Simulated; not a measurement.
An unnamed-code run. Input:

Unnamed-code input:
```yaml
crystal:
  lattice:
    - [-1.8092242977, 1.8092242977, 2.5435794278]
    - [1.8092242977, -1.8092242977, 2.5435794278]
    - [1.8092242977, 1.8092242977, -2.5435794278]
  atoms:
    - { symbol: Na, position: [0.0, 0.0, 0.0] }
kpoints:
  mp_grid: { grid: [16, 16, 16] }
basis: { xc_grid: 2 }
hamiltonian:
  xc: lda
  pseudopotentials: { paw: { folder: ./paw }, kind: paw }
scf:
  occupations: { method: gaussian, width: 0.1 }
relax:
  f_tol: 0.01
  max_steps: 60
  cell: { stress_tol: 0.008 }
output: { eigenvalues: true }
```

Output (shortened):

```
Relaxation: its limit of steps is 60 (relax.max_steps)
Pseudopotentials: kind: paw
Pseudopotential: Na, paw, valence charge 9
Functional definition: SPW92
Crystal: 1 atoms, lattice volume = 33.304 Å³
Basis set: ecut = 420 eV, 645 PW (Γ), exchange–correlation on 50×50×50 points (8 copies of the dense FFT grid, shifted against one another)
Bands: 9, of which v1, the nominal top of the filled ones, is band 5 counted from 1 (4 counted from 0)
Symmetry: 16 space group operations
Space group: I4/mmm (ITA 139), of the structure as read, at distance tolerance 3.2e-5 Å
k-points: 349 of 4096
PAW frozen core: Na, regenerated for the run's functional, and the local potential with it
Initial density: superposition of atomic densities (chi_scale 0.1, normalization cell)
Initial wavefunctions: pseudopotential atomic-orbital guess
Eigensolver: davidson
Functional: x = slater, c = lda
SCF iter   1: F=—  HF=-1466.624327 eV  |F-HF|=—  |Δ(HF+E_count)|=         —  Δρ=9.59e-3  dr2=2.45e-2  ethr=3.10e-3  ⟨swp⟩=5.7  Hψ=20813  notcnv=0
all-band conjugate gradients solve this SCF's bands
preconditioner: auto → none
SCF iter   2: F=—  HF=-1466.613277 eV  |F-HF|=—  |Δ(HF+E_count)|=   1.10e-2  Δρ=3.57e-3  dr2=6.86e-3  ethr=2.73e-4  ⟨swp⟩=2.9  Hψ=8070  notcnv=0  defer=49
SCF iter   3: F=—  HF=-1466.610785 eV  |F-HF|=—  |Δ(HF+E_count)|=   2.49e-3  Δρ=1.01e-3  dr2=3.98e-4  ethr=7.63e-5  ⟨swp⟩=2.4  Hψ=4262  notcnv=0  defer=49
SCF iter   4: F=—  HF=-1466.610682 eV  |F-HF|=—  |Δ(HF+E_count)|=   1.03e-4  Δρ=4.20e-5  dr2=1.69e-7  ethr=4.42e-6  ⟨swp⟩=1.0  Hψ=3059  notcnv=0  defer=49
SCF iter   5: F=—  HF=-1466.610683 eV  |F-HF|=—  |Δ(HF+E_count)|=   4.95e-7  Δρ=6.57e-6  dr2=5.57e-9  ethr=1.11e-9  ⟨swp⟩=7.3  Hψ=17197  notcnv=0
SCF iter   6: F=-1466.610683 eV  HF=-1466.610683 eV  |F-HF|=4.77e-12  |Δ(HF+E_count)|=   3.93e-9  Δρ=2.15e-7  dr2=3.01e-12  ethr=6.18e-11  ⟨swp⟩=1.5  Hψ=9299  notcnv=0
SCF 1 converged in 6 iterations: F = -1466.610683 eV  dr2 = 3.01e-12
relax step   1: F+E_penalty+E_count = -1466.61068289 eV  Δ(F+E_penalty+E_count) = +0.000e0 eV  max|allowed force component| = 0.000e0 eV/Å  Δτ_max = 0.0000 Å  P = +0.011 GPa  Ω = 33.304 Å³  (6 SCF iters, dr2 threshold 1.00e-7 eV, accepted)
density extrapolation: transplant  |δρ|_rms = 5.287e-3 e/Å³  SAD shift = 3.865e-4 e/Å³
Crystal: 1 atoms, lattice volume = 33.312 Å³
Initial density: handed on by an earlier stage of this run
Initial wavefunctions: those handed on with the density
iter 1 solved again at ethr=2.00e-10 eV; its pass at ethr=3.10e-3 eV (dr2=1.80e-8 eV) is discarded
SCF iter   1: F=—  HF=-1466.610684 eV  |F-HF|=—  |Δ(HF+E_count)|=         —  Δρ=2.62e-6  dr2=2.68e-9  ethr=2.00e-10  ⟨swp⟩=3.0  Hψ=30379  notcnv=0
preconditioner: auto → none
SCF iter   2: F=-1466.610684 eV  HF=-1466.610684 eV  |F-HF|=1.39e-11  |Δ(HF+E_count)|=  7.49e-10  Δρ=1.03e-6  dr2=3.84e-10  ethr=2.13e-11  ⟨swp⟩=2.9  Hψ=11610  notcnv=0
SCF 2 converged in 2 iterations: F = -1466.610684 eV  dr2 = 3.84e-10
relax step   2: F+E_penalty+E_count = -1466.61068450 eV  Δ(F+E_penalty+E_count) = -1.609e-6 eV  max|allowed force component| = 0.000e0 eV/Å  Δτ_max = 0.0000 Å  P = +0.009 GPa  Ω = 33.312 Å³  energy of the carried Pulay correction = -5.135e-8 eV  (2 SCF iters, dr2 threshold 1.91e-9 eV, accepted)
density extrapolation: transplant  |δρ|_rms = 5.286e-3 e/Å³  SAD shift = 3.509e-3 e/Å³
Crystal: 1 atoms, lattice volume = 33.375 Å³
iter 1 solved again at ethr=1.86e-8 eV; its pass at ethr=3.10e-3 eV (dr2=1.67e-6 eV) is discarded
SCF iter   1: F=—  HF=-1466.610692 eV  |F-HF|=—  |Δ(HF+E_count)|=         —  Δρ=2.19e-5  dr2=1.90e-7  ethr=1.86e-8  ⟨swp⟩=3.0  Hψ=30347  notcnv=0
preconditioner: auto → none
SCF iter   2: F=—  HF=-1466.610692 eV  |F-HF|=—  |Δ(HF+E_count)|=   6.16e-8  Δρ=9.63e-6  dr2=3.28e-8  ethr=2.12e-9  ⟨swp⟩=2.0  Hψ=4413  notcnv=0
SCF iter   3: F=—  HF=-1466.610692 eV  |F-HF|=—  |Δ(HF+E_count)|=   4.85e-9  Δρ=1.87e-6  dr2=1.53e-9  ethr=3.65e-10  ⟨swp⟩=1.0  Hψ=3153  notcnv=0
SCF iter   4: F=-1466.610692 eV  HF=-1466.610692 eV  |F-HF|=5.46e-12  |Δ(HF+E_count)|=  4.18e-10  Δρ=1.96e-7  dr2=9.35e-12  ethr=1.66e-11  ⟨swp⟩=4.4  Hψ=10163  notcnv=0
SCF 3 converged in 4 iterations: F = -1466.610692 eV  dr2 = 9.35e-12
relax step   3: F+E_penalty+E_count = -1466.61069207 eV  Δ(F+E_penalty+E_count) = -7.572e-6 eV  max|allowed force component| = 0.000e0 eV/Å  Δτ_max = 0.0000 Å  P = -0.009 GPa  Ω = 33.375 Å³  energy of the carried Pulay correction = -4.276e-7 eV  (4 SCF iters, dr2 threshold 1.49e-9 eV, accepted)
density extrapolation: transplant  |δρ|_rms = 5.277e-3 e/Å³  SAD shift = 6.654e-4 e/Å³
Crystal: 1 atoms, lattice volume = 33.372 Å³
iter 1 solved again at ethr=7.30e-10 eV; its pass at ethr=3.10e-3 eV (dr2=6.57e-8 eV) is discarded
SCF iter   1: F=—  HF=-1466.610693 eV  |F-HF|=—  |Δ(HF+E_count)|=         —  Δρ=3.11e-6  dr2=3.62e-9  ethr=7.30e-10  ⟨swp⟩=3.3  Hψ=30404  notcnv=0
preconditioner: auto → none
SCF iter   2: F=—  HF=-1466.610693 eV  |F-HF|=—  |Δ(HF+E_count)|=   1.12e-9  Δρ=1.57e-6  dr2=9.29e-10  ethr=4.02e-11  ⟨swp⟩=1.0  Hψ=3141  notcnv=0
SCF iter   3: F=-1466.610693 eV  HF=-1466.610693 eV  |F-HF|=1.84e-11  |Δ(HF+E_count)|=  5.04e-10  Δρ=3.32e-7  dr2=1.56e-11  ethr=3.88e-12  ⟨swp⟩=4.3  Hψ=9563  notcnv=0
SCF 4 converged in 3 iterations: F = -1466.610693 eV  dr2 = 1.56e-11
relax step   4: F+E_penalty+E_count = -1466.61069309 eV  Δ(F+E_penalty+E_count) = -1.018e-6 eV  max|allowed force component| = 0.000e0 eV/Å  Δτ_max = 0.0000 Å  P = -0.008 GPa  Ω = 33.372 Å³  energy of the carried Pulay correction = -4.090e-7 eV  (3 SCF iters, dr2 threshold 3.49e-10 eV, accepted)
density extrapolation: transplant  |δρ|_rms = 5.278e-3 e/Å³  SAD shift = 1.476e-3 e/Å³
Crystal: 1 atoms, lattice volume = 33.348 Å³
iter 1 solved again at ethr=3.23e-9 eV; its pass at ethr=3.10e-3 eV (dr2=2.91e-7 eV) is discarded
SCF iter   1: F=—  HF=-1466.610695 eV  |F-HF|=—  |Δ(HF+E_count)|=         —  Δρ=8.71e-6  dr2=2.89e-8  ethr=3.23e-9  ⟨swp⟩=3.1  Hψ=30440  notcnv=0
preconditioner: auto → none
SCF iter   2: F=—  HF=-1466.610695 eV  |F-HF|=—  |Δ(HF+E_count)|=   3.33e-9  Δρ=3.74e-6  dr2=5.08e-9  ethr=3.22e-10  ⟨swp⟩=2.0  Hψ=4377  notcnv=0
SCF iter   3: F=-1466.610695 eV  HF=-1466.610695 eV  |F-HF|=4.93e-11  |Δ(HF+E_count)|=   1.10e-9  Δρ=7.39e-7  dr2=2.39e-10  ethr=2.68e-12  ⟨swp⟩=3.9  Hψ=11573  notcnv=0
SCF 5 converged in 3 iterations: F = -1466.610695 eV  dr2 = 2.39e-10
relax step   5: F+E_penalty+E_count = -1466.61069450 eV  Δ(F+E_penalty+E_count) = -1.415e-6 eV  max|allowed force component| = 0.000e0 eV/Å  Δτ_max = 0.0000 Å  P = -0.001 GPa  Ω = 33.348 Å³  energy of the carried Pulay correction = -2.691e-7 eV  (3 SCF iters, dr2 threshold 2.41e-10 eV, accepted)
Crystal: 1 atoms, lattice volume = 33.348 Å³
Initial wavefunctions: pseudopotential atomic-orbital guess (no wavefunctions were taken with the density)
iter 1 solved again at ethr=4.55e-8 eV; its pass at ethr=3.10e-3 eV (dr2=4.09e-6 eV) is discarded
SCF iter   1: F=—  HF=-1466.610691 eV  |F-HF|=—  |Δ(HF+E_count)|=         —  Δρ=7.32e-5  dr2=3.71e-8  ethr=4.55e-8  ⟨swp⟩=3.9  Hψ=31481  notcnv=0
preconditioner: auto → none
SCF iter   2: F=—  HF=-1466.610694 eV  |F-HF|=—  |Δ(HF+E_count)|=   2.45e-6  Δρ=3.66e-5  dr2=9.26e-9  ethr=4.12e-10  ⟨swp⟩=1.1  Hψ=3189  notcnv=0
SCF iter   3: F=—  HF=-1466.610695 eV  |F-HF|=—  |Δ(HF+E_count)|=   8.65e-7  Δρ=3.55e-7  dr2=1.84e-11  ethr=1.03e-10  ⟨swp⟩=1.0  Hψ=3141  notcnv=0
SCF iter   4: F=-1466.610695 eV  HF=-1466.610695 eV  |F-HF|=6.82e-13  |Δ(HF+E_count)|=  1.07e-11  Δρ=1.95e-8  dr2=7.03e-14  ethr=1.00e-12  ⟨swp⟩=3.7  Hψ=13294  notcnv=0
SCF 6 converged in 4 iterations: F = -1466.610695 eV  dr2 = 7.03e-14
relax step   6: F+E_penalty+E_count = -1466.61069477 eV  Δ(F+E_penalty+E_count) = -2.699e-7 eV  max|allowed force component| = 0.000e0 eV/Å  Δτ_max = 0.0000 Å  P = -0.001 GPa  Ω = 33.348 Å³  stress off target by 1.56e-3 GPa  SCF on the basis re-selected at this cell (its energy is not comparable with the rows above)  (4 SCF iters)
basis re-selected at this cell: Δ(F+E_penalty+E_count) = -2.699e-7 eV, ΔP =  0.000 GPa vs the last step
SCF converged after 4 iterations
Stability not checked (too_few_readings)
Free energy (F): -1466.610695 eV
Harris-Foulkes:  -1466.610695 eV  (|F-HF|=6.82e-13)
Internal energy: -1466.608718 eV  (E = F + TS)
E sigma→0 (E₀):  -1466.609706 eV
Entropy (-TS):   -0.001977 eV (-1.977 meV/atom)
Fermi energy:    1.966422 eV
--- Per-component energies (eV) ---
  E_band       = -237.939757
  E_kinetic    = 113.087865
  E_local      = -1565.848429  (includes V_loc(G=0)·N_el)
  E_nonlocal   = 278.929714
  E_hartree    = 540.722631
  E_xc         = -35.500111
  E_vxc        = -46.197638  (∫ρ·V_xc dr)
  E_paw        = -274.834073  (= ΣΔE_a)
  E_vpaw       = -99.356568  (= ΣTr[D̂ρ^β])
  E_aug_tail   = 0.000028  (compensation charges beyond the density's cutoff)
  E_ewald      = -523.307233
  E_core_change = 0.140890  (= ΣΔE_core)
  E_smearing   = -0.001977  (= −TS)
  E_closure    = 0.000000  (closes the sum)
  Σ components = -1466.610695   (vs F -1466.610695, Δ=0.00e0)
  [band-id]    e_kinetic+e_local+e_nonlocal+2·e_hartree+e_vxc+e_vpaw+e_augmentation_tail = -237.939765   (vs E_band -237.939757, Δ=-8.45e-6)
--- Forces (eV/Å), atoms counted from 1 ---
  atom   1  Na     0.00000000     0.00000000     0.00000000
  max |Σ_I F_I| component: 0.0 eV/Å
--- Stress (GPa, compression-positive) ---
       -0.001051       0.000000       0.000000
        0.000000      -0.001051       0.000000
        0.000000       0.000000      -0.001559
  P = ⅓ Tr σ = -0.0012 GPa (-0.012 kbar)
  The stress holds the Pulay correction. Without it, at fixed plane waves, as pw.x and ABINIT print it: P = -0.0022 GPa
  The stress includes an estimate of the error left by incomplete SCF convergence (largest component 0.0000 GPa).
--- Band table (eV; the first three rows and the last of 349) ---
  k-point 0: bands = ["-50.4363", "-22.9215", "-22.9215", "-22.9215", "-1.5465", "13.6439", "13.6444", "13.6444", "14.9961"]
  k-point 1: bands = ["-50.4361", "-22.9235", "-22.9222", "-22.9222", "-1.4532", "12.8241", "13.0913", "13.0916", "15.0244"]
  k-point 2: bands = ["-50.4357", "-22.9290", "-22.9243", "-22.9243", "-1.1744", "11.7308", "12.2194", "12.2196", "13.8765"]
  k-point 348: bands = ["-50.4320", "-22.9703", "-22.9404", "-22.9404", "3.8495", "4.4175", "8.5539", "9.5862", "9.5862"]
  band table: 9 of 9 bands, residual norms ≤ 1.0e-3 eV
--- Relaxed structure (5 steps of the walk, 5 accepted, 1 SCFs on fresh bases) ---
  F+E_penalty+E_count = -1466.61069477 eV   max|allowed force component| = 0.000e0 eV/Å   (the final SCF, on the basis selected at the relaxed cell)
to start a new deck from the relaxed geometry:
  cell:  # Å, volume = 33.3479 Å³
    - [-1.806405029673769, 1.806405029673769, 2.5549289731489]
    - [1.806405029673769, -1.806405029673769, 2.5549289731489]
    - [1.806405029673769, 1.806405029673769, -2.5549289731489]
  atoms:
    - { symbol: Na, position: [0.0, 0.0, 0.0] }
```

Cost: roughly 30 core-seconds on shared cores.

The start is a slightly tetragonal distortion of fcc (I4/mmm); the relaxed cell is fcc (Cu type, Fm-3m) to within a small tolerance. This is a known high-pressure phase of the composition, computed here at zero pressure and temperature. The cell was relaxed with LDA under the tetragonal symmetry of its start; its stability against distortions is not shown here.

Potentials: the earlier of the program's two PAW sets. The files were generated under PBE; for other functionals the program regenerates the frozen cores, and for LDA and PBEsol the local potential too.

The unnamed code is a plane-wave DFT program.
